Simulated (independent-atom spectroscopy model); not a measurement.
**Microprobe k-ratios of Ho₂Co₇B₃**

Material: Ho₂Co₇B₃, density 9.288 g/cm³ (from a DFT-relaxed cell). Simulated microprobe data: single-scattering Monte Carlo (8000 tracks, Dirac elastic cross sections, Joy-Luo stopping), k-ratios against notional pure-element standards, absorption on the way out, no fluorescence or Coster-Kronig feeding. H to Be give no line. Absorption of lines under 1 keV comes from tables that are poor there, so their k-ratios are uncertain by tens of per cent; lines near an edge of the matrix are ill-defined too.

Beam 15 keV at normal incidence, take-off angle 40°.

```
 line  mass share (%)  k-ratio  k / mass fraction  escaping fraction  mean depth (nm)
Ho Lα            42.6    0.368               0.86               0.98              130
Co Kα            53.2    0.565               1.06               0.98              140
 B Kα             4.2   0.0126               0.30               0.06              210
```

Run: 0.70 s of CPU time on 1 thread of Intel(R) Xeon(R) Processor @ 2.60GHz (shared host), peak memory 0.87 GiB. The time includes the standards where they had not yet been cached.
